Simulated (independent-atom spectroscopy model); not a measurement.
X-ray fluorescence of Ga₂O₃

Material: Ga₂O₃, density 5.88 g/cm³ (nominal value). Calculated with the Sherman equation for a thick sample under monochromatic light: primary fluorescence only, ideal detector. Only a fixed set of main lines is modelled (Kα, Kβ; from Sc Lℓ, Lη, Lα, Lβ1-4,6,15, Lγ1-3; from Gd Mα and Mβ, which are rough), and Siegbahn partners within 80 eV are merged at their weighted mean. Lines under 1 keV or 0.3 % are left out.

Conditions: 59.54 keV photons, incidence 45°, take-off 45° from the surface.

```csv
energy (keV),assignment,relative intensity,depth (μm)
9.243,"Ga Kα1,2",100.0,34
10.263,"Ga Kβ1,3",18.5,45
```

The depth is the 1/e sampling depth of each line in this geometry.

No peak is listed for O: its lines are not excited, lie outside the range or fall under the cut.
